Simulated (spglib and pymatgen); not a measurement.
```cif
data_Hg4I4
_chemical_formula_sum 'Hg4 I4'
_space_group_name_H-M_alt 'I4/mmm'
_space_group_IT_number 139
_space_group_name_Hall '-I 4 2'
_cell_length_a 5.07044
_cell_length_b 5.07044
_cell_length_c 11.77168
_cell_angle_alpha 90.000
_cell_angle_beta 90.000
_cell_angle_gamma 90.000
loop_
_atom_site_label
_atom_site_type_symbol
_atom_site_symmetry_multiplicity
_atom_site_Wyckoff_symbol
_atom_site_fract_x
_atom_site_fract_y
_atom_site_fract_z
_atom_site_occupancy
Hg1 Hg 4 e 0.00000 0.00000 0.11156 1
I1 I 4 e 0.00000 0.00000 0.34558 1
```

Q: Compute the powder pattern for neutron radiation (λ = 1.5401 Å).

A: Simulated powder pattern, neutron, λ = 1.5401 Å (kinematic, ideal powder, no thermal factors, coherent scattering alone; the 30 strongest lines at most, above 1 %, up to 2θ = 90°):

```json
[
 {"2θ (°)": "19.04", "I/Imax (%)": "47", "hkl": "(101)"},
 {"2θ (°)": "24.80", "I/Imax (%)": "100", "hkl": "(110)"},
 {"2θ (°)": "30.34", "I/Imax (%)": "27", "hkl": "(004)"},
 {"2θ (°)": "35.36", "I/Imax (%)": "51", "hkl": "(200)"},
 {"2θ (°)": "39.57", "I/Imax (%)": "65", "hkl": "(114)"},
 {"2θ (°)": "40.47", "I/Imax (%)": "22", "hkl": "(211)"},
 {"2θ (°)": "42.28", "I/Imax (%)": "36", "hkl": "(105)"},
 {"2θ (°)": "47.27", "I/Imax (%)": "48", "hkl": "(204)"},
 {"2θ (°)": "50.88", "I/Imax (%)": "27", "hkl": "(220)"},
 {"2θ (°)": "54.81", "I/Imax (%)": "6.7", "hkl": "(301)"},
 {"2θ (°)": "56.26", "I/Imax (%)": "45", "hkl": "(215)"},
 {"2θ (°)": "57.40", "I/Imax (%)": "45", "hkl": "(310)"},
 {"2θ (°)": "60.39", "I/Imax (%)": "32", "hkl": "(224)"},
 {"2θ (°)": "63.11", "I/Imax (%)": "3.2", "hkl": "(008)"},
 {"2θ (°)": "66.31", "I/Imax (%)": "56", "hkl": "(314)"},
 {"2θ (°)": "66.94", "I/Imax (%)": "9.9", "hkl": "(321)"},
 {"2θ (°)": "68.23", "I/Imax (%)": "17", "hkl": "(305)"},
 {"2θ (°)": "68.90", "I/Imax (%)": "11", "hkl": "(118)"},
 {"2θ (°)": "74.47", "I/Imax (%)": "10", "hkl": "(208)"},
 {"2θ (°)": "74.82", "I/Imax (%)": "15", "hkl": "(400)"},
 {"2θ (°)": "74.89", "I/Imax (%)": "27", "hkl": "(109)"},
 {"2θ (°)": "78.04", "I/Imax (%)": "8.2", "hkl": "(411)"},
 {"2θ (°)": "79.26", "I/Imax (%)": "28", "hkl": "(325)"},
 {"2θ (°)": "80.23", "I/Imax (%)": "14", "hkl": "(330)"},
 {"2θ (°)": "82.82", "I/Imax (%)": "21", "hkl": "(404)"},
 {"2θ (°)": "85.23", "I/Imax (%)": "8.9", "hkl": "(228)"},
 {"2θ (°)": "85.56", "I/Imax (%)": "27", "hkl": "(420)"},
 {"2θ (°)": "85.63", "I/Imax (%)": "46", "hkl": "(219)"},
 {"2θ (°)": "88.12", "I/Imax (%)": "20", "hkl": "(334)"},
 {"2θ (°)": "89.89", "I/Imax (%)": "25", "hkl": "(415)"}
]
```

Coordinates from mp-22859 of the Materials Project (computed, not measured). By spglib and pymatgen, symprec 0.01 Å.
